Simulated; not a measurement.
Hf$_{2}$NO$_{2}$:
```
CELL_PARAMETERS angstrom
      3.17739     0.00000     0.00000
     -1.58870     2.75170     0.00000
      0.00000     0.00000    36.00000
ATOMIC_POSITIONS crystal
  O  0.33333 0.66667 0.43364
  Hf 0.66667 0.33333 0.46105
  N  0.00000 0.00000 0.49528
  Hf 0.33333 0.66667 0.53782
  O  0.00000 0.00000 0.56636
```
The run is spin-polarised; directions of the spins, atom by atom: 0 0 0 ↑ 0.
The layer is periodic in x and y and isolated along z.

Relaxed with r²SCAN+D4. Special points in fractions of this cell's reciprocal vectors: Γ (0.000, 0.000, 0.000); M (0.500, 0.000, 0.000); K (0.333, 0.333, 0.000).

Question: List the band energies nearest the Fermi level at these points for r²SCAN+D4 in a plane-wave PAW code.

Answer: In eV from the Fermi level; about four levels below and three above (degenerate sets whole), none deeper than 8.9 eV; points with the same levels are listed once.

| k | below | above |
|---|---|---|
| Γ ↑ | -5.57 -5.57 -3.63 -3.63 -3.62 | 0.97 1.61 1.61 |
| M ↑ | -5.02 -4.18 -3.59 -0.90 | 1.64 3.55 4.18 |
| K ↑ | -4.95 -4.74 -3.74 -0.46 | 2.50 2.52 2.57 |
| Γ ↓ | -5.40 -5.40 -3.57 -3.57 -3.53 | 1.66 1.66 1.99 |
| M ↓ | -4.90 -4.11 -3.49 -0.20 | 2.13 3.71 4.43 |
| K ↓ | -5.16 -4.75 -4.64 -3.64 | 0.68 2.55 2.68 |

Space group P3m1 (M2XT2 MXene (mixed sites)-type). The layer was typed in or built on a layer type; whether it exists free-standing was not checked. The r²SCAN+D4 relaxation kept the symmetry of its start; whether a distortion lowers the energy is not shown. The final state is ferromagnetic, the only order run, not a proven ground state. Other orbital occupations within this spin state were not tried. No Hubbard U is applied. Scalar-relativistic: spin–orbit coupling is off unless named, which matters more the heavier the elements.

Potentials: the later of the program's two PAW sets.
